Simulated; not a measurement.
An input:

Input:
```yaml
crystal:
  lattice:
    - [4.4631260949, 2.5767870523, 4.9541605632]
    - [-4.4631260949, 2.5767870523, 4.9541605632]
    - [0.0, -5.1535741046, 4.9541605632]
  atoms:
    - { symbol: Si, position: [0.7722589015, 0.6726953743, 0.2368360785] }
    - { symbol: Si, position: [0.2277410985, 0.3273046257, 0.7631639215] }
    - { symbol: Si, position: [0.2368360785, 0.7722589015, 0.6726953743] }
    - { symbol: Si, position: [0.7631639215, 0.2277410985, 0.3273046257] }
    - { symbol: Si, position: [0.6726953743, 0.2368360785, 0.7722589015] }
    - { symbol: Si, position: [0.3273046257, 0.7631639215, 0.2277410985] }
    - { symbol: Si, position: [0.6819085404, 0.6819085404, 0.6819085404] }
    - { symbol: Si, position: [0.3180914596, 0.3180914596, 0.3180914596] }
    - { symbol: H, position: [0.9181683648, 0.7670047981, 0.0937717295] }
    - { symbol: H, position: [0.0818316352, 0.2329952019, 0.9062282705] }
    - { symbol: H, position: [0.0937717295, 0.9181683648, 0.7670047981] }
    - { symbol: H, position: [0.9062282705, 0.0818316352, 0.2329952019] }
    - { symbol: H, position: [0.7670047981, 0.0937717295, 0.9181683648] }
    - { symbol: H, position: [0.2329952019, 0.9062282705, 0.0818316352] }
    - { symbol: H, position: [0.7798252834, 0.7798252834, 0.7798252834] }
    - { symbol: H, position: [0.2201747166, 0.2201747166, 0.2201747166] }
    - { symbol: O, position: [0.2726845955, 0.5515838305, 0.2391987192] }
    - { symbol: O, position: [0.7273154045, 0.4484161695, 0.7608012808] }
    - { symbol: O, position: [0.2391987192, 0.2726845955, 0.5515838305] }
    - { symbol: O, position: [0.7608012808, 0.7273154045, 0.4484161695] }
    - { symbol: O, position: [0.5515838305, 0.2391987192, 0.2726845955] }
    - { symbol: O, position: [0.4484161695, 0.7608012808, 0.7273154045] }
    - { symbol: O, position: [0.2515798396, 0.8304361859, 0.438210245] }
    - { symbol: O, position: [0.7484201604, 0.1695638141, 0.561789755] }
    - { symbol: O, position: [0.438210245, 0.2515798396, 0.8304361859] }
    - { symbol: O, position: [0.561789755, 0.7484201604, 0.1695638141] }
    - { symbol: O, position: [0.8304361859, 0.438210245, 0.2515798396] }
    - { symbol: O, position: [0.1695638141, 0.561789755, 0.7484201604] }
kpoints:
  mp_grid: { grid: [4, 4, 4] }
hamiltonian:
  xc: r2scan
  dispersion: d4
  pseudopotentials: { kind: paw }
scf:
  occupations: { method: gaussian, width: 0.01 }
relax:
  f_tol: 0.002
  max_steps: 60
  cell: { stress_tol: 0.015 }
output: { eigenvalues: true }
```

Question: How many symmetry operations and irreducible k-points will the run report?

Answer: 6 operations, 14 of 64 k-points.

Question: With a cutoff of 500 eV, how many plane waves at Γ?

Answer: 8623.

It took roughly 8 core-minutes on shared server cores.

Space group R-3. The first step of the workflow began from a Materials Project structure, measured or hypothetical; the Crystallography Open Database files this formula in space group No. 148, but the cells were not matched. Whether it is the stable phase at ambient conditions was not checked. The cell was relaxed with r²SCAN+D4 under the symmetry of its start; whether a distortion lowers the energy is not shown.

Potentials: the later of the program's two PAW sets.

The program is a plane-wave DFT code.
